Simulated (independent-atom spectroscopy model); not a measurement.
X-ray reflectivity of LiNbO₃ / Fe / Si

Calculated: specular X-ray reflectivity by Parratt recursion with Névot-Croce roughness and Henke factors; no beam divergence or background; θ is the grazing angle of incidence, not 2θ. Photon energy 10000 eV; layers from the top.

| layer | density (g/cm³) | thickness (nm) | roughness of its top (nm) |
| --- | --- | --- | --- |
| LiNbO₃ | 4.05 | 4.76 | 0.63 |
| Fe | 7.27 | 27.4 | 0.64 |
| Si | 2.33 | substrate | 0.55 |

```tsv
θ (°)	log₁₀ R
0.07	-0.01
0.09	-0.01
0.11	-0.02
0.13	-0.02
0.15	-0.02
0.17	-0.03
0.19	-0.04
0.21	-0.05
0.23	-0.06
0.25	-0.09
0.27	-0.13
0.29	-0.23
0.31	-0.56
0.33	-1.20
0.35	-1.14
0.37	-1.72
0.39	-3.56
0.41	-2.12
0.43	-2.15
0.45	-2.39
0.47	-2.44
0.49	-2.66
0.51	-3.51
0.53	-2.85
0.55	-2.37
0.57	-2.32
0.59	-2.64
0.61	-3.70
0.63	-3.01
0.65	-2.51
0.67	-2.43
0.69	-2.65
0.71	-3.28
0.73	-3.44
0.75	-2.85
0.77	-2.68
0.79	-2.79
0.81	-3.22
0.83	-4.00
0.85	-3.43
```

The reflectivity stays below one half from 0.31° on. Away from its ends the grid shows 6 minima deeper than 0.02 in log₁₀ R, and log₁₀ R is -3.4 at 0.85°.
